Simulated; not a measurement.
Cr:
```yaml
crystal:
  lattice:
    - [2.95923, 0.00000, 0.00000]
    - [0.00000, 2.95923, 0.00000]
    - [0.00000, 0.00000, 2.95923]
  atoms:
    - { symbol: Cr, position: [0.00000, 0.00000, 0.00000] }
    - { symbol: Cr, position: [0.50000, 0.50000, 0.50000] }
```
The run is spin-polarised.

This is the r²SCAN-relaxed structure.

Q: All from the unnamed program at the r²SCAN level (PAW), unless another level is named. Give the magnetic order.

A: antiferromagnetic.

Space group Im-3m (bcc (W type)). The cell was relaxed with r²SCAN under the symmetry of its start, as lowered by the spin order. Magnetic state: antiferromagnetic, chosen from 4 collinear starts compared on coarse meshes (ties went to the first, and starts can fall back to one state), not a proven ground state. Textbook magnetic order: a spin-density-wave antiferromagnet. Other orbital occupations within this spin state were not tried. For itinerant 3d metals, meta-GGAs of the SCAN family and hybrids are commonly reported to give too large moments.

Potentials: the later of the program's two PAW sets.
